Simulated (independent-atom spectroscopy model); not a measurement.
## X-ray reflectivity of ZrN / Ta / Si / Al₂O₃

Model calculation of the specular X-ray reflectivity by Parratt recursion with Névot-Croce roughness and Henke factors; no beam divergence or background; θ is the grazing angle of incidence, not 2θ. Photon energy 8047.8 eV; layers from the top.

| layer | density (g/cm³) | thickness (nm) | roughness of its top (nm) |
| --- | --- | --- | --- |
| ZrN | 6.17 | 39.4 | 0.46 |
| Ta | 14.23 | 16.3 | 0.75 |
| Si | 2.26 | 13.2 | 0.22 |
| Al₂O₃ | 3.95 | substrate | 0.98 |

| θ (°) | log₁₀ R |
| --- | --- |
| 0.06 | -0.01 |
| 0.07 | -0.01 |
| 0.08 | -0.01 |
| 0.09 | -0.01 |
| 0.1 | -0.01 |
| 0.11 | -0.01 |
| 0.12 | -0.02 |
| 0.13 | -0.02 |
| 0.14 | -0.02 |
| 0.15 | -0.02 |
| 0.16 | -0.02 |
| 0.17 | -0.02 |
| 0.18 | -0.03 |
| 0.19 | -0.03 |
| 0.2 | -0.03 |
| 0.21 | -0.03 |
| 0.22 | -0.04 |
| 0.23 | -0.04 |
| 0.24 | -0.04 |
| 0.25 | -0.05 |
| 0.26 | -0.05 |
| 0.27 | -0.06 |
| 0.28 | -0.06 |
| 0.29 | -0.07 |
| 0.3 | -0.08 |
| 0.31 | -0.09 |
| 0.32 | -0.12 |
| 0.33 | -0.16 |
| 0.34 | -0.25 |
| 0.35 | -0.58 |
| 0.36 | -0.57 |
| 0.37 | -0.39 |
| 0.38 | -0.56 |
| 0.39 | -1.40 |
| 0.4 | -1.12 |
| 0.41 | -0.53 |
| 0.42 | -0.44 |
| 0.43 | -0.52 |
| 0.44 | -0.80 |
| 0.45 | -1.24 |
| 0.46 | -0.94 |
| 0.47 | -0.66 |
| 0.48 | -0.60 |
| 0.49 | -0.71 |
| 0.5 | -1.02 |
| 0.51 | -1.77 |
| 0.52 | -2.32 |
| 0.53 | -1.76 |
| 0.54 | -1.77 |
| 0.55 | -1.86 |
| 0.56 | -1.56 |
| 0.57 | -1.31 |
| 0.58 | -1.24 |
| 0.59 | -1.36 |
| 0.6 | -1.69 |
| 0.61 | -2.16 |
| 0.62 | -1.90 |
| 0.63 | -1.55 |
| 0.64 | -1.41 |
| 0.65 | -1.44 |

The reflectivity stays below one half from 0.35° on. Away from its ends the grid shows 6 minima deeper than 0.02 in log₁₀ R, and log₁₀ R is -1.4 at 0.65°.
